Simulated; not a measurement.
NaZnSb:
```
CELL_PARAMETERS angstrom
      4.42224     0.00000     0.00000
      0.00000     4.42224     0.00000
      0.00000     0.00000     7.43889
ATOMIC_POSITIONS crystal
  Na 0.00000 0.50000 0.34301
  Na 0.50000 0.00000 0.65699
  Zn 0.50000 0.50000 0.00000
  Zn 0.00000 0.00000 0.00000
  Sb 0.50000 0.00000 0.22215
  Sb 0.00000 0.50000 0.77785
```

Relaxed with r²SCAN. Special points in fractions of this cell's reciprocal vectors: Γ (0.000, 0.000, 0.000); X (0.000, 0.500, 0.000); M (0.500, 0.500, 0.000); Z (0.000, 0.000, 0.500); R (0.000, 0.500, 0.500); A (0.500, 0.500, 0.500).

**Question.** List the band energies nearest the Fermi level at these points for the unnamed program at the r²SCAN level (PAW).

**Answer.** In eV from the Fermi level; about four levels below and three above (degenerate sets whole), none deeper than 8.9 eV; points with the same levels are listed once.

| k | below | above |
|---|---|---|
| Γ | -2.31 -2.31 -0.46 -0.28 | 0.03 0.03 1.45 |
| X | -2.35 -2.35 -0.78 -0.78 | 1.93 1.93 3.92 3.92 |
| M | -2.78 -2.78 -2.60 -2.60 | 1.10 1.10 1.62 1.62 |
| Z | -2.14 -0.24 -0.24 -0.23 | 1.74 2.73 3.27 |
| R | -1.43 -1.43 -0.77 -0.77 | 1.04 1.04 2.84 2.84 |
| A | -3.08 -3.08 -2.78 -2.78 | 2.76 2.76 2.80 2.80 |

Space group P4/nmm. The first step of the workflow began from a Materials Project structure, measured or hypothetical; the Crystallography Open Database files this formula in space group No. 129, but the cells were not matched. Whether it is the stable phase at ambient conditions was not checked. The cell was relaxed with r²SCAN under the symmetry of its start; its stability against distortions is not shown here. A small band overlap can be real or an error of a semilocal functional. Scalar-relativistic: spin–orbit coupling is off unless named, which matters more the heavier the elements.

Potentials: the later of the program's two PAW sets.
